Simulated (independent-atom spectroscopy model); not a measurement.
# X-ray reflectivity of TiN / MoS₂ / GaN

Model calculation of the specular X-ray reflectivity by Parratt recursion with Névot-Croce roughness and Henke factors; no beam divergence or background; θ is the grazing angle of incidence, not 2θ. Photon energy 17479.3 eV; layers from the top.

```
layer  density (g/cm³)  thickness (nm)  roughness of its top (nm)
  TiN              4.7            42.1                       0.14
 MoS₂             4.56            20.1                       0.95
  GaN             6.15       substrate                       0.84
```

```csv
θ (°),log₁₀ R
0.06,-0.01
0.07,-0.01
0.08,-0.01
0.09,-0.01
0.1,-0.01
0.11,-0.02
0.12,-0.02
0.13,-0.03
0.14,-0.13
0.15,-2.84
0.16,-0.81
0.17,-0.77
0.18,-1.80
0.19,-1.09
0.2,-1.82
0.21,-1.52
0.22,-1.57
0.23,-2.18
0.24,-1.75
0.25,-2.17
0.26,-2.12
0.27,-1.98
0.28,-2.59
0.29,-2.28
0.3,-2.20
0.31,-2.73
0.32,-2.49
0.33,-2.48
0.34,-2.87
0.35,-2.61
0.36,-2.66
0.37,-3.10
0.38,-2.78
0.39,-2.76
0.4,-3.17
0.41,-3.00
0.42,-2.94
0.43,-3.25
0.44,-3.11
0.45,-3.07
```

The reflectivity stays below one half from 0.15° on. Away from its ends the grid shows 11 minima deeper than 0.02 in log₁₀ R, and log₁₀ R is -3.1 at 0.45°. Above the critical angle this step would barely resolve the fastest fringes.
